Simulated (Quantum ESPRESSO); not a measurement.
Field gradients of LiBH4 from a PBE PAW density (pw.x of a modified build of Quantum ESPRESSO, JTH datasets) with the all-electron reconstruction of Petrilli and co-workers, 30 Ha, k-mesh 4×5×4 through Γ:

```xyz
24
Lattice="6.9508 0.0000 0.0000 0.0000 4.3380 0.0000 0.0000 0.0000 6.6204" Properties=species:S:1:pos:R:3 pbc="T T T"
Li     1.1105     1.0845     0.7222
Li     5.8403     3.2535     5.8982
Li     2.3649     3.2535     4.0324
Li     4.5859     1.0845     2.5880
B      2.1093     1.0845     2.8355
B      4.8415     3.2535     3.7849
B      1.3661     3.2535     6.1457
B      5.5847     1.0845     0.4747
H      2.0921     2.2786     6.1398
H      4.8587     2.0594     0.4806
H      1.3833     2.0594     2.8296
H      5.5675     2.2786     3.7908
H      5.5675     4.2285     3.7908
H      1.3833     0.1096     2.8296
H      4.8587     0.1096     0.4806
H      2.0921     4.2285     6.1398
H      6.3126     1.0845     6.1197
H      0.6382     3.2535     0.5006
H      4.1136     3.2535     2.8096
H      2.8372     1.0845     3.8108
H      2.7787     1.0845     1.8144
H      4.1721     3.2535     4.8059
H      0.6967     3.2535     5.1246
H      6.2541     1.0845     1.4957
```
The geometry is a computed Materials Project entry, not a measured one. It is LiBH4 in Pnma; whether this form has been observed was not checked. Stability against distortions was not tested. Forces on the atoms reach 0.12 eV/Å at this level.

Vzz is the sum of three terms, each taken along its main axis: the smooth valence density, the ions (nucleus and frozen core) with the augmentation charges of all other spheres, and the all-electron minus smooth density in the atom's own sphere. The split hangs on the datasets.  Cores are frozen. Against all-electron runs on small test molecules, this scheme's |Vzz| missed by −3 to +1 % on H.

| site | smooth valence density | ions and other spheres | own sphere | Vzz (a.u.) |
|---|---|---|---|---|
| H1 (atoms 9, 10, 11, 12, 13, 14, …) | -0.301 | 0.484 | [?] | [?] |
| H2 (atoms 17, 18, 19, 20) | -0.249 | 0.428 | [?] | [?] |
| H3 (atoms 21, 22, 23, 24) | -0.280 | 0.453 | [?] | [?] |

### Question
Complete the blanks.

### Answer

- H1 (atoms 9, 10, 11, 12, 13, 14, …), own sphere: -0.001
- H1 (atoms 9, 10, 11, 12, 13, 14, …), Vzz (a.u.): 0.182
- H2 (atoms 17, 18, 19, 20), own sphere: -0.001
- H2 (atoms 17, 18, 19, 20), Vzz (a.u.): 0.178
- H3 (atoms 21, 22, 23, 24), own sphere: -0.001
- H3 (atoms 21, 22, 23, 24), Vzz (a.u.): 0.173
